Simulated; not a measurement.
A plane-wave DFT run (scalar-relativistic PAW potentials unless the input names others): input and command.

```yaml
crystal:
  lattice:
    - [-2.9665580055, -2.9665580055, 0.0]
    - [-3.002510196, 3.002510196, 0.0]
    - [1.4832790028, 1.4832790028, -6.4111861551]
  atoms:
    - { symbol: Zr, position: [0.1545566318, 0.5, 0.3091132636] }
    - { symbol: Sn, position: [0.6499712855, 0.0, 0.299942571] }
    - { symbol: Zr, position: [0.8454433682, 0.5, 0.6908867364] }
    - { symbol: Sn, position: [0.3500287145, 0.0, 0.700057429] }
    - { symbol: Cu, position: [0.5, 0.5, 0.0] }
    - { symbol: Cu, position: [1.0, 0.0, 0.0] }
basis:
  ecutwfc: 420
kpoints:
  mp_grid: { grid: [8, 8, 8] }
hamiltonian:
  xc: pbe
scf:
  occupations: { method: gaussian, width: 0.1 }
  max_iter: 80
output:
  forces: true
  eigenvalues: true
  stress: true
total_charge: 0.5
```

```bash
dft run input.yaml --threads 1 --pin off --max-ram 2560MiB --backend cpu --events-out ev --progress --plain --runs-dir out
```

Abridged log:
```
Basis set: ecut = 420 eV, 2213 PW (Γ), exchange–correlation on 60×60×96 points (8 copies of the dense FFT grid, shifted against one another)
Bands: 54, of which v1, the nominal top of the filled ones, is band 45 counted from 1 (44 counted from 0)
Symmetry: 8 space group operations
k-points: 105 of 512
SCF iter   1: F=—  HF=-33676.399937 eV  |F-HF|=—  |Δ(HF+E_count)|=         —  Δρ=7.38e-2  dr2=5.81e0  ethr=1.77e-3  ⟨swp⟩=6.4  Hψ=20780  notcnv=0
SCF iter   2: F=—  HF=-33676.073915 eV  |F-HF|=—  |Δ(HF+E_count)|=   3.26e-1  Δρ=6.54e-2  dr2=2.66e0  ethr=1.77e-3  ⟨swp⟩=3.0  Hψ=12720  notcnv=0  defer=232
SCF iter   3: F=—  HF=-33675.488159 eV  |F-HF|=—  |Δ(HF+E_count)|=   5.86e-1  Δρ=1.15e-2  dr2=4.20e-1  ethr=1.77e-3  ⟨swp⟩=2.0  Hψ=11844  notcnv=0  defer=231
SCF iter   4: F=—  HF=-33675.446250 eV  |F-HF|=—  |Δ(HF+E_count)|=   4.19e-2  Δρ=1.93e-2  dr2=2.66e-1  ethr=4.69e-4  ⟨swp⟩=2.0  Hψ=8030  notcnv=0  defer=231
SCF iter   5: F=—  HF=-33675.434704 eV  |F-HF|=—  |Δ(HF+E_count)|=   1.15e-2  Δρ=3.65e-3  dr2=2.06e-2  ethr=2.98e-4  ⟨swp⟩=2.0  Hψ=8634  notcnv=0  defer=227
SCF iter   6: F=—  HF=-33675.441914 eV  |F-HF|=—  |Δ(HF+E_count)|=   7.21e-3  Δρ=8.47e-3  dr2=1.04e-1  ethr=2.30e-5  ⟨swp⟩=2.0  Hψ=8561  notcnv=0  defer=227
SCF iter   7: F=—  HF=-33675.441434 eV  |F-HF|=—  |Δ(HF+E_count)|=   4.80e-4  Δρ=9.24e-3  dr2=1.04e-1  ethr=2.30e-5  ⟨swp⟩=1.0  Hψ=5443  notcnv=0  defer=227
SCF iter   8: F=—  HF=-33675.432172 eV  |F-HF|=—  |Δ(HF+E_count)|=   9.26e-3  Δρ=5.22e-3  dr2=3.12e-2  ethr=2.30e-5  ⟨swp⟩=2.0  Hψ=6888  notcnv=0  defer=227
SCF iter   9: F=—  HF=-33675.428428 eV  |F-HF|=—  |Δ(HF+E_count)|=   3.74e-3  Δρ=8.69e-4  dr2=8.83e-4  ethr=2.30e-5  ⟨swp⟩=1.9  Hψ=6768  notcnv=0  defer=227
SCF iter  10: F=—  HF=-33675.428320 eV  |F-HF|=—  |Δ(HF+E_count)|=   1.08e-4  Δρ=4.15e-5  dr2=1.91e-6  ethr=9.86e-7  ⟨swp⟩=1.4  Hψ=6683  notcnv=0  defer=227
SCF iter  11: F=—  HF=-33675.428324 eV  |F-HF|=—  |Δ(HF+E_count)|=   4.48e-6  Δρ=1.02e-5  dr2=1.15e-7  ethr=2.14e-9  ⟨swp⟩=2.0  Hψ=7428  notcnv=0  defer=227
SCF iter  12: F=-33675.428324 eV  HF=-33675.428324 eV  |F-HF|=5.35e-8  |Δ(HF+E_count)|=   6.33e-9  Δρ=6.94e-6  dr2=4.51e-8  ethr=1.12e-10  ⟨swp⟩=10.0  Hψ=22799  notcnv=0
SCF 1 converged in 12 iterations: F = -33675.428324 eV  dr2 = 4.51e-8
SCF converged after 12 iterations
Free energy (F): -33675.428324 eV
Harris-Foulkes:  -33675.428324 eV  (|F-HF|=5.35e-8)
Internal energy: -33675.409956 eV  (E = F + TS)
E sigma→0 (E₀):  -33675.419140 eV
Entropy (-TS):   -0.018368 eV (-3.061 meV/atom)
Fermi energy:    14.362112 eV
--- Forces (eV/Å), atoms counted from 1 ---
  atom   1  Zr     0.00000000     0.00000000     0.00931526
  atom   2  Sn     0.00000000     0.00000000     0.04692507
  atom   3  Zr     0.00000000     0.00000000    -0.00931526
  atom   4  Sn     0.00000000     0.00000000    -0.04692507
  atom   5  Cu     0.00000000     0.00000000     0.00000000
  atom   6  Cu     0.00000000     0.00000000     0.00000000
--- Stress (GPa, compression-positive) ---
        2.889884       0.040087       0.000000
        0.040087       2.889884       0.000000
        0.000000       0.000000       2.382470
  P = ⅓ Tr σ = 2.7207 GPa (27.207 kbar)
```

Task: Find the fault.

Result: The fault is a net charge on a solid that should be neutral, 0.5 electrons a cell too few, offset by a uniform background, so that energy and pressure hang on that convention (total_charge: not typed → 0.5, the first being the value of the sound run). Setting it back cures it. The run converged all the same, with a total energy on another zero, pressure 2.72 GPa (with the neutralising background of the charged cell), largest force 0.047 eV/Å, no gap on the mesh, so convergence alone doesn't show that an input is right. A reference run on usual settings, whose relaxation ended at this geometry, converged, and the end of its own relaxation has pressure -0.01 GPa, largest force 0.010 eV/Å, no gap on the mesh.

Time: 47 s on 1 thread of Arm Neoverse V2, with other jobs on the host, peak memory 0.69 GiB.